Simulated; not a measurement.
Q: Ε∞ from PBEsol minus that from r²SCAN (% of the latter), each on its own relaxed cell (plane waves, PAW; no spin–orbit coupling, no Hubbard U), over 13 phases of the class «oxides of main-group metals»: what sign and size do you expect?

A: Mean 9 %, median 7 %, mean absolute 9 %; eight in ten lie between 4 and 14 %, and 100 % are above zero.

The phases are those computed here (of each formula those with measured values and the lowest at some level), not a balanced benchmark, and neither functional is the truth. Pairs that end in unlike spin orders or unlike minima (c/a over 6 % apart, 30 % for weakly bound crystals), magnets with 4f shells, solids of gases and phases set aside for tests are left out.

Standing as an ambient phase not checked: B2O3, P3_121 (B on 6c, O on 6c, O on 3a). All cells were relaxed under the symmetry of their starts (and spin orders); stability against distortions was not tested throughout.

Potentials: the earlier of the program's two PAW sets. The files were generated under PBE; for other functionals the program regenerates the frozen cores, and for LDA and PBEsol the local potential too.

The program is a plane-wave DFT code.
